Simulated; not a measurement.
Consider a crystal of B₂Pt₃ in space group P6_3/mmc (No. 194), with B on 4f; Pt on 4f and 2b. The cell of B₂Pt₃ is invented: species swapped into a database cell of Sn3Pt2, with Pt on the Sn sites and B on the Pt sites.

Computed with DFT PBE, scalar-relativistic, plane waves, PAW. Cutoff 420 eV, Γ-centred mesh, Gaussian smearing, no spin polarisation.

The zero of energy is the elements' standard structures at the same level; no fitted shifts are applied.

Question: Predict the relaxed structure.

Answer:

Space group P6_3/mmc (No. 194). a = 3.605 Å, b = 3.605 Å, c = 11.105 Å, α = 90.00°, β = 90.00°, γ = 120.00°
```json
{"atom": "B", "site": "4f", "symmetry": "3m.", "x": "0.3333", "y": "0.6667", "z": "0.1363"}
{"atom": "Pt", "site": "4f", "symmetry": "3m.", "x": "0.6667", "y": "0.3333", "z": "0.0826"}
{"atom": "Pt", "site": "2b", "symmetry": "-6m2", "x": "0.0000", "y": "0.0000", "z": "0.2500"}
```

Around B lie 3 Pt at 2.17 Å, 4 Pt at 2.43 Å and 1 B at 2.53 Å; Pt on a site of symmetry 3m is surrounded by 3 B at 2.17 Å, 1 B at 2.43 Å and 6 Pt at 2.77–2.79 Å; Pt on a site of symmetry -6m2 has 6 B at 2.43 Å and 6 Pt at 2.79 Å. Another local minimum with the same sites may exist.

Question: Where does its energy lie, and is it a metal?

Answer: The energy over the elements is −0.14 eV/atom and the gap on the 12×12×4 mesh of the 10-atom cell is 0 eV (a metal).

The last run used Gaussian smearing of 0.10 eV. Spin–orbit coupling, which can matter for Pt, is left out. A later test with randomly moved atoms led to a structure 58 meV/atom lower, so this end is a saddle point or a shallow minimum. 

Run times: 3 of the runs behind this (PBE cell relaxation; inputs of 10 atoms) took 49 s to 4.4 min of wall time each, on one thread of AMD EPYC 7R43 (Zen 3). Launch command: `dft run input.yaml --threads 1 --pin off --max-ram 2560MiB --backend cpu --events-out ev --progress --plain --runs-dir out`. The hosts were shared, and the program was a development build.
